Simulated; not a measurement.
How far is this SnO from the hull?

Computed with an electronic-structure code, DFT PBE, scalar-relativistic, plane waves, PAW. All cells share a 420 eV cutoff and Γ-centred k meshes spaced at most about 0.3 Å⁻¹ (about 0.25 or finer for metals, 2π included). No spin polarisation.

Energies over the elements count from the elements' standard structures at the same level (O₂ as a molecule), with no fitted energy shifts. The references include grey tin.

These are static total energies at zero pressure. No dispersion correction is applied, so the spacing and binding between layers, chains or molecules are poorly described (P4/nmm), and this can change margins and order among such cells.

The competitors are the elements and 5 reference phases of this chemical system (from databases or known types: Sn2O, Sn3O, Sn3O4, SnO, SnO2), relaxed at the same level; other known phases may be missing.

The candidate was reached from: random cell.

```yaml
crystal:
  lattice:
    - [3.78484, 0.00000, 0.00000]
    - [-1.89242, 3.27776, 0.00000]
    - [0.00000, 0.00000, 3.05634]
  atoms:
    - { symbol: Sn, position: [0.00000, 0.00000, 0.50000] }
    - { symbol: O, position: [0.33333, 0.66667, 0.50000] }
```

Q: Is it stable, and against what?

A: Not the lowest form: another structure of the same formula lies lower. Its formation energy is -0.864 eV/atom. The lowest competing phase at this composition is this:

```json
{"phase": "SnO", "space group": "P4/nmm (No. 129)", "source": "COD", "share of atoms": "1.0000", "ΔE_f (eV/atom)": "-1.261"}
```

The candidate lies 0.40 eV/atom above this phase. The candidate matches no cell in the subsets of the Crystallography Open Database and the Materials Project at hand. A phase this far over the hull is unlikely to be made.
